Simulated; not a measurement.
# Formation energy of PbO-type AcS

Level of theory: DFT, PBEsol, scalar-relativistic, no spin polarisation; plane waves to 600 eV with PAW datasets, Γ-centred 6×6×6 mesh, 0.05 eV Gaussian smearing; PAW files: the program's generated set soft_2.

The start was a prototype's sites filled with these elements, not a measured cell.

The structure is tetragonal, space group P4/nmm (No. 129). The conventional cell has a = 4.995 Å, b = 4.995 Å, c = 6.562 Å, α = 90.00°, β = 90.00°, γ = 90.00°. Ac (site symmetry 4mm) is surrounded by 4 S at 2.88 Å. S (site symmetry -4m2) is surrounded by 4 Ac at 2.88 Å. (Shells end 15 % past the nearest neighbour.)

The elements were computed in their standard states with the same datasets, cutoff and functional (metals past bismuth relaxed, though not below 94.5 % of their measured volumes, the rest of the way estimated from pressure and bulk modulus). Absolute energies hang on the potentials; compare differences alone.

Energy of the relaxed cell (4 atoms, smearing extrapolated to zero): -33492.506 eV. Elements, in eV/atom: Ac -15858.377, S -884.892.

Task: What is the formation energy?

Result: [-33492.506 − (2 × -15858.377 + 2 × -884.892)] / 4 = -1.49 eV/atom, or -144 kJ per mole of atoms.

The value is for 0 K, without zero-point energy. Uncorrected semilocal values for oxides, chalcogenides and halides often miss by tenths of an eV an atom. A negative value shows stability against the elements alone, not against other compounds or structures.

A formal count (Ac³⁺, S²⁻) leaves 1 electron a formula unit beyond the anions' closed shells. It goes into the bands above the anion p states, which fits the metal found.

No spin–orbit coupling, a notable omission for heavy elements.

Run time: the PBEsol single point behind this (4 atoms in its input) took 54 s of wall time on 4 threads of Arm Neoverse N1, with a peak memory of 1.4 GiB. Launch command: `dft run input.yaml --threads 4 --pin off --max-ram 4096MiB --backend cpu --events-out ev --progress --plain --runs-dir out`. The host was shared, so the time is rough. The program was a development build.
